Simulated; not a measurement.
A starting guess for YSiNO2:

```xyz
5
Lattice="3.5200 0.0000 0.0000 0.0000 3.5200 0.0000 0.0000 0.0000 3.9500" Properties=species:S:1:pos:R:3 pbc="T T T"
Y      0.0000     0.0000     0.0000
Si     1.7600     1.7600     2.1528
N      1.7600     1.7600     0.0027
O      1.7600     0.0000     1.8683
O      0.0000     1.7600     1.8683
```

### Question
What pressure and largest force component does the unnamed program at the r²SCAN level (PAW) find here?

### Answer
-4.0 GPa and 2.04 eV/Å.

### Question
Cell and atoms are relaxed under the start's symmetry. What changes?

### Answer
The volume shrinks by 3.3 % and the energy changes by -70 meV/atom; space group P4/mmm (from P4mm). Structure at the end of this first relaxation, on a coarse k-mesh:
```xyz
5
Lattice="3.5778 0.0000 0.0000 0.0000 3.5778 0.0000 0.0000 0.0000 3.6968" Properties=species:S:1:pos:R:3 pbc="T T T"
Y      0.0000     0.0000    -0.0057
Si     1.7889     1.7889     1.8423
N      1.7889     1.7889    -0.0062
O      1.7889     0.0000     1.8421
O      0.0000     1.7889     1.8421
```

The start of the workflow was typed in or built on a structure type; neither database checked (COD, Materials Project) lists it. COD files the formula under space group No. 15, 63, so this cell is another polymorph or a model. Its standing as an ambient phase is unchecked. The r²SCAN relaxation kept the symmetry of its start; its stability against distortions is not shown here. The run is not spin-polarised.

Potentials: the earlier of the program's two PAW sets. The files were generated under PBE; for other functionals the program regenerates the frozen cores, and for LDA and PBEsol the local potential too.
